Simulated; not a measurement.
Relaxed-ion elastic tensor of TiPbO3 (cubic perovskite, Pm-3m) in GPa (Voigt order), the unnamed program at the PBE level (PAW); density 8.06 g/cm³, 12.48 Å³ per atom.

```
 282   119   119   0.0   0.0   0.0
 119   282   119   0.0   0.0   0.0
 119   119   282   0.0   0.0   0.0
 0.0   0.0   0.0  97.7   0.0   0.0
 0.0   0.0   0.0   0.0  97.7   0.0
 0.0   0.0   0.0   0.0   0.0  97.7
```

**Question.** Is the crystal mechanically stable?

**Answer.** Yes: the smallest eigenvalue of C is 97.7 GPa.

**Question.** Work out the Voigt, Reuss and Hill averages.

**Answer.** K_V = 173, K_R = 173, K_H = 173; G_V = 91.3, G_R = 90.6, G_H = 90.9 GPa.

**Question.** Give Young's modulus, Poisson's ratio, Pugh's ratio and the universal anisotropy index.

**Answer.** E = 9KG/(3K + G) = 232 GPa; ν = 0.28; K/G = 1.90 (ductile by the Pugh limit of 1.75); A_U = 5G_V/G_R + K_V/K_R − 6 = 0.04.

**Question.** Estimate the sound speeds and the Debye temperature.

**Answer.** v_l = √((K + 4G/3)/ρ) = 6040 m/s, v_t = √(G/ρ) = 3360 m/s, mean 3740 m/s; Θ = (h/k)(3n/4πV)^(1/3) v_m = 480 K.

**Question.** Give the Zener ratio and Young's modulus along [100], [110] and [111].

**Answer.** A = 2C44/(C11 − C12) = 1.20; 1/E = S11 − 2(S11 − S12 − S44/2)Γ with Γ = 0, 1/4, 1/3 gives 212, 237, 247 GPa.

**Question.** Solve the Christoffel equation for the three sound speeds along [100], [110], [111].

**Answer.** Eigenvalues of C_ijkl n_j n_l equal ρv². In km/s, slowest first: [100] 3.48, 3.48, 5.91; [110] 3.18, 3.48, 6.08; [111] 3.28, 3.28, 6.13.

This is a known high-temperature phase of the composition, computed here at zero pressure and temperature. Symmetry was held in the PBE relaxation. At this level the phase is dynamically unstable (imaginary phonons). No spin polarisation was allowed. Spin–orbit coupling is left out wherever it is not named.

Potentials: the later of the program's two PAW sets.
